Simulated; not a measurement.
BP in space group P4_2/mnm (No. 136; B on 4f, P on 4g) at seven volumes, DFT-PBEsol with PAW potentials, shape and atoms relaxed at each. One row is withheld.

```tsv
V (Å³/atom)	P (GPa)
11.097	?
11.463	10.77
11.829	5.00
12.194	0.00
12.560	-4.34
12.926	-8.10
13.292	-11.36
```

Problem. Fit the shown pressures and predict the withheld one.

Solution. P = (3/2)B₀(x^(7/2) − x^(5/2))[1 + (3/4)(B′ − 4)(x − 1)] with x = (V₀/V)^(2/3). Least squares on the six rows gives V₀ = 12.194 Å³/atom, B₀ = 155 GPa, B′ = 3.77. At V = 11.097, x = 1.0649 and P = 17.45 GPa. The run itself gave 17.42 GPa.

The start of the workflow was typed in or built on a structure type; neither database checked (COD, Materials Project) lists it. It is not the phase usual at ambient conditions (space group No. 216). The PBEsol relaxation kept the symmetry of its start; phonons on a q-mesh show no instability.

Potentials: the earlier of the program's two PAW sets. The files were generated under PBE; for other functionals the program regenerates the frozen cores, and for LDA and PBEsol the local potential too.
